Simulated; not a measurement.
AgBr:
```xyz
2
Lattice="0.0000 2.8924 2.8924 2.8924 0.0000 2.8924 2.8924 2.8924 0.0000" Properties=species:S:1:pos:R:3 pbc="T T T"
Ag     2.8924     2.8924     2.8924
Br     0.0000     0.0000     0.0000
```

Relaxed with r²SCAN. Special points in fractions of this cell's reciprocal vectors: Γ (0.000, 0.000, 0.000); X (0.500, 0.000, 0.500); U (0.625, 0.250, 0.625); K (0.375, 0.375, 0.750); L (0.500, 0.500, 0.500); W (0.500, 0.250, 0.750).

**Question.** List the band energies nearest the valence-band maximum at these points for plane-wave PAW r²SCAN.

**Answer.** In eV from the valence-band maximum; about four levels below and three above (degenerate sets whole), none deeper than 8.9 eV; … stands for higher levels left out; points with the same levels are listed once.

| k | below | above |
|---|---|---|
| Γ | -2.69 -2.69 -1.91 -1.91 -1.91 | 1.29 … |
| X | -2.55 -2.33 -2.33 -2.21 | 2.24 7.47 9.66 |
| U | -2.38 -2.17 -1.93 -1.15 | 3.56 7.33 8.79 |
| L | -2.42 -2.42 -2.08 0.00 0.00 | 4.34 7.13 … |
| W | -2.30 -2.23 -2.23 -1.40 | 4.29 7.88 … |

Space group Fm-3m (rock salt). The r²SCAN relaxation kept the symmetry of its start; phonons on a q-mesh show no instability. No spin polarisation was allowed. Spin–orbit coupling is left out wherever it is not named.

Potentials: the later of the program's two PAW sets.
